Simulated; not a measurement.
Phonons of hypothetical Al₂O₃ (space group Amm2) at Γ.

hypothetical Al$_{2}$O$_{3}$ (space group Amm2)

```yaml
crystal:
  lattice:
    - [2.82268, 0.00000, 0.00000]
    - [0.00000, 2.66302, 4.15238]
    - [0.00000, -2.66302, 4.15238]
  atoms:
    - { symbol: Al, position: [0.00000, 0.08826, 0.08826] }
    - { symbol: Al, position: [0.50000, 0.74318, 0.74318] }
    - { symbol: O, position: [0.50000, 0.35281, 0.90522] }
    - { symbol: O, position: [0.50000, 0.90522, 0.35281] }
    - { symbol: O, position: [0.00000, 0.86902, 0.86902] }
```

Calculation: PBEsol (plane waves to 420 eV, PAW, scalar-relativistic). DFPT wavenumbers on a 10×6×6 k mesh, in cm⁻¹; i marks imaginary ones, q is in fractions of the reciprocal vectors of the cell shown, and the three acoustic modes at Γ are left out. The non-analytic (LO-TO) term is not included, so polar modes at Γ have their transverse values. Al2O3 was placed on the given prototype; in this space group it isn't among the measured cells at hand, so it is a hypothetical phase, unless it forms under other conditions; the measured ambient cells at hand have space group No. 167. Al2O3 was relaxed with its symmetry unable to fall. The relaxation of Al2O3 began in Cc and ended in this group.

```csv
q,wavenumbers (cm⁻¹)
Γ,"93, 243, 322, 388, 434, 518, 527, 574, 750, 763, 764, 862"
```

The structure shows no imaginary mode at these points (lowest 93 cm⁻¹ at Γ); other wave vectors were not tested.

Highest mode: 862 cm⁻¹ at Γ.
